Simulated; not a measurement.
A sound run on VAu (R-3m), total moment held at 0.9 μB (DFT, PBEsol, all-electron PAW with datasets made for the crystal, scalar-relativistic):

```yaml
crystal:
  lattice:
    - [1.4104010158, 0.8142954061, 4.6110877943]
    - [-1.4104010158, 0.8142954061, 4.6110877943]
    - [0.0, -1.6285908123, 4.6110877943]
  atoms:
    - { symbol: V, position: [0.5, 0.5, 0.5], spin: 0.9 }
    - { symbol: Au, position: [0.0, 0.0, 0.0] }
magnetization:
  spin_polarized: true
  initial_magnetization: 0.9
  spin_locking: { lock_magnetization: hard }
kpoints:
  mp_grid: { grid: [14, 14, 14] }
scf:
  occupations: { method: fermi_dirac, width: 0.05 }
  lower_state_search: "off"
hamiltonian:
  xc: pbesol
  pseudopotentials: { kind: all_electron, datasets: crystal }
output:
  forces: true
  stress: true
  eigenvalues: false
```

It converged in 14 iterations. Site moments (μB): V1 0.72, Au2 0.06. Cell moment 0.90 μB. Pressure -7.82 GPa.

The input is then changed, output keys apart:

```diff
-  lower_state_search: "off"
+  lower_state_search: full
+accuracy: high
```

Q: How does the run end?

A: The program refused the input.
```
Error: hamiltonian.pseudopotentials.datasets: crystal, beside a feature not held to (accuracy, as the run sets its own cutoffs) — the datasets of this kind: all_electron run are made for its crystal, and no such run has been held to what stands beside, or a reason given rules it out; change each as told or leave it out, or set another kind (and leave the keys of all_electron out)
```
